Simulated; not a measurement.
Given:

Sr:
```cif
data_Sr4
_chemical_formula_sum 'Sr4'
_space_group_name_H-M_alt 'I41/amd :1'
_space_group_IT_number 141
_space_group_name_Hall 'I 4bw 2bw -1bw'
_cell_length_a 7.04095
_cell_length_b 7.04095
_cell_length_c 3.78598
_cell_angle_alpha 90.000
_cell_angle_beta 90.000
_cell_angle_gamma 90.000
loop_
_atom_site_label
_atom_site_type_symbol
_atom_site_symmetry_multiplicity
_atom_site_Wyckoff_symbol
_atom_site_fract_x
_atom_site_fract_y
_atom_site_fract_z
_atom_site_occupancy
Sr1 Sr 4 a 0.00000 0.00000 0.00000 1
```
(The calculation used a cell of 2 atoms; values per cell refer to that cell.)

This is the LDA-relaxed structure.

**Question.** All from LDA in a plane-wave PAW code, unless another level is named. Estimate the bulk modulus (Birch–Murnaghan fit).

**Answer.** 10.5 GPa.

**Question.** Predict the highest zone-centre frequency.

**Answer.** 123 cm⁻¹.

Space group I4_1/amd (β-Sn type). The first step of the workflow began from a Materials Project structure, measured or hypothetical; the Crystallography Open Database copy checked does not list it. It is not the phase usual at ambient conditions (space group No. 225). The cell was relaxed with LDA under the symmetry of its start; phonons show weakly imaginary modes. As this level gives no gap, phonon frequencies hold no LO–TO term and depend on the k-mesh and smearing (Fermi–Dirac, 0.1 eV here).

Potentials: the earlier of the program's two PAW sets. The files were generated under PBE; for other functionals the program regenerates the frozen cores, and for LDA and PBEsol the local potential too.
